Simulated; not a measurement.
Input:

Input:
```yaml
crystal:
  lattice:
    - [1.6568, -5.239, 0.0]
    - [1.6568, 5.239, 0.0]
    - [0.0, 0.0, 4.3763]
  atoms:
    - { symbol: P, position: [0.39832, 0.60168, 0.58056] }
    - { symbol: P, position: [0.60168, 0.39832, 0.41944] }
    - { symbol: P, position: [0.89832, 0.10168, 0.91944] }
    - { symbol: P, position: [0.10168, 0.89832, 0.08056] }
kpoints:
  mp_grid: { grid: [8, 8, 6] }
hamiltonian:
  xc: r2scan
  pseudopotentials: { kind: paw }
scf:
  occupations: { method: gaussian, width: 0.05 }
relax:
  f_tol: 0.02
  max_steps: 150
  cell: {}
output: { eigenvalues: true }
```

Output (shortened):

```
Pseudopotential: P, paw, valence charge 5
Functional definition: r2SCAN
Crystal: 4 atoms, lattice volume = 75.972 Å³
Basis set: ecut = 500 eV, 1887 PW (Γ), exchange–correlation on 180×180×128 points (64 copies of the dense FFT grid, shifted against one another)
Bands: 14, of which v1, the nominal top of the filled ones, is band 10 counted from 1 (9 counted from 0)
Symmetry: 8 space group operations
Space group: Cmce (ITA 64), of the structure as read, at distance tolerance 4.2e-5 Å
k-points: 84 of 384
SCF 1 converged in 6 iterations: F = -3036.610082 eV  dr2 = 3.50e-8
relax step   1: F+E_penalty+E_count = -3036.61008180 eV  Δ(F+E_penalty+E_count) = +0.000e0 eV  max|allowed force component| = 1.910e-1 eV/Å  Δτ_max = 0.0000 Å  P = +1.124 GPa  Ω = 75.972 Å³  (6 SCF iters, dr2 threshold 1.00e-7 eV, accepted)
Crystal: 4 atoms, lattice volume = 82.515 Å³
Basis set: ecut = 500 eV, 2103 PW (Γ), exchange–correlation on 180×180×128 points (64 copies of the dense FFT grid, shifted against one another)
SCF 2 converged in 6 iterations: F = -3036.643673 eV  dr2 = 7.97e-8
relax step   2: F+E_penalty+E_count = -3036.64367309 eV  Δ(F+E_penalty+E_count) = -3.359e-2 eV  max|allowed force component| = 6.591e-2 eV/Å  Δτ_max = 0.0708 Å  P = -0.383 GPa  Ω = 82.515 Å³  energy of the carried Pulay correction = -6.564e-4 eV  (6 SCF …
Crystal: 4 atoms, lattice volume = 82.853 Å³
Basis set: ecut = 500 eV, 2111 PW (Γ), exchange–correlation on 180×180×128 points (64 copies of the dense FFT grid, shifted against one another)
SCF 3 converged in 5 iterations: F = -3036.653239 eV  dr2 = 1.74e-7
relax step   3: F+E_penalty+E_count = -3036.65323852 eV  Δ(F+E_penalty+E_count) = -9.565e-3 eV  max|allowed force component| = 1.031e-1 eV/Å  Δτ_max = 0.0060 Å  P = +0.016 GPa  Ω = 82.853 Å³  energy of the carried Pulay correction = -6.880e-4 eV  (5 SCF …
Crystal: 4 atoms, lattice volume = 82.924 Å³
Basis set: ecut = 500 eV, 2107 PW (Γ), exchange–correlation on 180×180×128 points (64 copies of the dense FFT grid, shifted against one another)
SCF 4 converged in 4 iterations: F = -3036.654482 eV  dr2 = 5.13e-8
relax step   4: F+E_penalty+E_count = -3036.65448179 eV  Δ(F+E_penalty+E_count) = -1.243e-3 eV  max|allowed force component| = 3.323e-2 eV/Å  Δτ_max = 0.0050 Å  P = -0.069 GPa  Ω = 82.924 Å³  energy of the carried Pulay correction = -6.945e-4 eV  (4 SCF …
Crystal: 4 atoms, lattice volume = 82.861 Å³
SCF 5 converged in 5 iterations: F = -3036.654699 eV  dr2 = 2.66e-9
relax step   5: F+E_penalty+E_count = -3036.65469873 eV  Δ(F+E_penalty+E_count) = -2.169e-4 eV  max|allowed force component| = 3.126e-3 eV/Å  Δτ_max = 0.0031 Å  P =  0.000 GPa  Ω = 82.861 Å³  energy of the carried Pulay correction = -6.887e-4 eV  (5 SCF …
Crystal: 4 atoms, lattice volume = 82.861 Å³
Basis set: ecut = 500 eV, 2107 PW (Γ), exchange–correlation on 180×180×144 points (64 copies of the dense FFT grid, shifted against one another)
SCF 6 converged in 5 iterations: F = -3036.655329 eV  dr2 = 2.73e-11
relax step   6: F+E_penalty+E_count = -3036.65532918 eV  Δ(F+E_penalty+E_count) = -6.304e-4 eV  max|allowed force component| = 3.107e-3 eV/Å  Δτ_max = 0.0000 Å  P = -0.003 GPa  Ω = 82.861 Å³  stress off target by 2.37e-2 GPa  SCF on the basis re-selected at …
SCF converged after 5 iterations
Stability not checked: this state was not tested for a lower state beside it, because too few of the mixer's solves of this state at the end of the SCF gave a …
Free energy (F): -3036.655329 eV
Harris-Foulkes:  -3036.655329 eV  (|F-HF|=2.46e-11)
Internal energy: -3036.655329 eV  (E = F + TS)
E sigma→0 (E₀):  -3036.655329 eV
Entropy (-TS):    0.000000 eV ( 0.000 meV/atom)
Fermi energy:    6.742890 eV
--- Per-component energies (eV) ---
  E_band       = -10.048850
  E_kinetic    = 279.282326
  E_local      = -345.729990  (includes V_loc(G=0)·N_el)
  E_nonlocal   = 133.175918
  E_hartree    = 100.981776
  E_xc         = -232.578064
  E_vxc        = -259.466677  (∫ρ·V_xc dr)
  E_paw        = -2303.039976  (= ΣΔE_a)
  E_vpaw       = -31.346646  (= ΣTr[D̂ρ^β])
  E_aug_tail   = 0.000002  (compensation charges beyond the density's cutoff)
  E_vtau       = 12.072685  (kinetic-family band-sum trace: ∫τ·v_τ [+ j·A + Jᵃ·Aᵃ] dr)
  E_ewald      = -668.383952
  E_core_change = -0.363369  (= ΣΔE_core)
  E_smearing   =  0.000000  (= −TS)
  E_closure    = 0.000000  (closes the sum)
  Σ components = -3036.655329   (vs F -3036.655329, Δ=0.00e0)
--- Forces (eV/Å), atoms counted from 1 ---
  atom   1  P      0.00000000     0.00310704     0.00206313
  atom   2  P      0.00000000    -0.00310704    -0.00206313
  atom   3  P      0.00000000     0.00310704    -0.00206313
  atom   4  P      0.00000000    -0.00310704     0.00206313
  max |Σ_I F_I| component: 1.73e-18 eV/Å
--- Stress (GPa, compression-positive) ---
       -0.011767       0.000000       0.000000
        0.000000       0.023670       0.000000
        0.000000       0.000000      -0.020198
  P = ⅓ Tr σ = -0.0028 GPa (-0.028 kbar)
--- Band table (eV; the first three rows and the last of 84) ---
  k-point 0: bands = ["-9.9077", "-7.0521", "-3.6112", "-0.4057", "1.5066", "1.5570", "2.3555", "3.7601", "3.9297", "5.3922", "7.3249", "7.8825", "8.7682", "9.5942"]
  k-point 1: bands = ["-9.7607", "-7.2951", "-3.5774", "-0.7102", "1.1978", "2.1230", "2.4636", "3.8463", "4.4926", "4.5751", "7.9176", "8.4259", "8.5480", "9.4561"]
  k-point 2: bands = ["-9.3344", "-7.9256", "-3.2797", "-1.6245", "1.3743", "2.7644", "3.1875", "3.4631", "3.5846", "5.4831", "8.1517", "8.2647", "9.3720", "9.9544"]
  k-point 83: bands = ["-8.6269", "-8.6269", "-3.0750", "-3.0750", "3.1578", "3.1578", "3.6816", "3.6816", "4.5854", "4.5854", "8.2635", "8.2635", "9.4540", "9.4540"]
--- Relaxed structure (5 steps of the walk, 5 accepted, 1 SCFs on fresh bases) ---
  F+E_penalty+E_count = -3036.65532918 eV   max|allowed force component| = 3.107e-3 eV/Å   (the final SCF, on the basis selected at the relaxed cell)
  cell:  # Å, volume = 82.8609 Å³
    - [1.6504523003748401, -5.508825613336156, 0.0]
    - [1.6504523003748401, 5.508825613336156, 0.0]
    - [0.0, 0.0, 4.556777753985632]
  atoms:
    - { symbol: P, position: [0.4046262394048893, 0.5953737605951107, 0.5884966204036034] }
    - { symbol: P, position: [0.5953737605951107, 0.4046262394048893, 0.41150337959639677] }
    - { symbol: P, position: [0.9046262394048893, 0.09537376059511071, 0.9115033795963969] }
    - { symbol: P, position: [0.09537376059511071, 0.9046262394048893, 0.08849662040360326] }
```

The cell was relaxed with r²SCAN under the symmetry of its start. A crystal of weakly bound layers computed without a dispersion correction: the cell and the soft elastic constants depend strongly on that.

Potentials: the later of the program's two PAW sets.

The program is a plane-wave DFT code.
